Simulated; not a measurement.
A thin piezoelectric film on a fast substrate raises the frequency that a given finger pitch reaches and keeps the wave at the surface.

Isotropic (polycrystal) averages. Wavelength 1.2 μm (twice a pitch of 0.6 μm); target 5 GHz. All rows have a gap at this level.

- FeS2 (Pnnm), orthorhombic, space group Pnnm
- diamond, cubic, space group Fd-3m (reference)
- CdSiP2 (chalcopyrite), tetragonal, space group I-42d
- 3C-SiC, cubic, space group F-43m

Where the numbers come from: v_l, v_t: PBE, elastic tensor, Hill average; density: PBE, relaxed cell.

Runs started from generated or typed cells of the structure named: diamond; CdSiP2; 3C-SiC. Of the phases: diamond is metastable against graphite at zero pressure. Run without spin polarisation: FeS2. Spin–orbit coupling is left out unless named.

Model: ν = (v_l² − 2v_t²)/(2(v_l² − v_t²)); v_R ≈ v_t (0.87 + 1.12ν)/(1 + ν); f = v_R/wavelength; pitch = v_R/2f.

### Question
Predict the order of these crystals in Rayleigh speed (highest first).

### Answer
diamond (10.783 ± 0.51), 3C-SiC (6.931 ± 0.35), FeS2 (4.606 ± 0.23), CdSiP2 (2.947 ± 0.16). The ± follows from allowances picked for this note (v_l 5 %, v_t 5 %, 3 % for the model), carried to first order and added in quadrature; ≈ joins neighbours closer than their two ± added in quadrature. The numbers behind it:

| crystal | v_l (km/s) | v_t (km/s) | density (g/cm³) | Poisson ratio | Rayleigh speed (km/s) | frequency (GHz) | pitch for the target (nm) |
|---|---|---|---|---|---|---|---|
| FeS2 (Pnnm) | 8.07 | 5.08 | 4.90 | 0.172 | 4.606 | 3.84 | 461 |
| diamond, reference | 17.91 | 12.16 | 3.50 | 0.072 | 10.783 | 8.99 | 1080 |
| CdSiP2 (chalcopyrite) | 5.72 | 3.19 | 3.88 | 0.274 | 2.947 | 2.46 | 295 |
| 3C-SiC | 12.06 | 7.66 | 3.17 | 0.162 | 6.931 | 5.78 | 693 |

For CdSiP2, step by step:

- ν = (5.72² − 2 × 3.19²)/(2 × (5.72² − 3.19²)) = 0.274
- v_R = 3.19 × (0.87 + 1.12 × 0.274)/(1 + 0.274) = 2.947 km/s
- f = 2.947/1.2 = 2.46 GHz
- pitch for the target: 500 × 2.947/5 = 295 nm

Single-crystal speeds depend on cut and direction, and the film changes the speed. Where several phases of a formula are at hand, those over 0.1 eV/atom above the lowest were not drawn (by r²SCAN where it compared them, else by the largest value; a layered or molecular lowest phase counts only with a dispersion term); other phases could lie lower still. The rows are a sample of crystals with v_t over 3 km/s, picked without regard to agreement with measurement. Limits of the draw: gap over 0.3 eV, v_l over 1.45 v_t, v_t over 3 km/s; for moduli and speeds, an anisotropy index under 2.5, no layered crystals; no unfamiliar magnets, and cubic perovskites only if shown or known to be stable. As a rule kept out of such tables: 4f compounds, open-shell compounds run without a Hubbard term, cells found unstable in the tests at hand, cells close to a higher symmetry, and runs set to a pressure or over 12 % in volume from the crystal's fullest run.
